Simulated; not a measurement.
Data:

Zr$_{2}$AlN:
```xyz
8
Lattice="3.2233 0.0000 0.0000 -1.6116 2.7914 0.0000 0.0000 0.0000 14.2920" Properties=species:S:1:pos:R:3 pbc="T T T"
Zr     1.6116     0.9305     8.4068
Zr     0.0000     1.8609     5.8852
Zr     0.0000     1.8609     1.2608
Zr     1.6116     0.9305    13.0312
Al     1.6116     0.9305     3.5730
Al     0.0000     1.8609    10.7190
N      0.0000     0.0000     7.1460
N      0.0000     0.0000     0.0000
```

This is the PBEsol-relaxed structure.

All from plane-wave PAW PBEsol, unless another level is named. Predict the electronic character.

metallic (no gap).

Next, the formation energy from the elements (no fitted shifts)?

-1.20 eV/atom.

Predict the density of states at the Fermi level.

0.39 states/eV per atom (mean over ±0.08 eV).

What about the gap with spin–orbit coupling?

none (metallic).

Space group P6_3/mmc. The first step of the workflow began from a Materials Project structure, measured or hypothetical; the Crystallography Open Database copy checked does not list it. Its standing as an ambient phase is unchecked. Symmetry was held in the PBEsol relaxation; whether a distortion lowers the energy is not shown. The run is not spin-polarised. The references are the lowest solids computed at this level, not always the standard phases (solids in place of the gases). Scalar-relativistic: spin–orbit coupling is off unless named, which matters more the heavier the elements.

Potentials: the later of the program's two PAW sets.
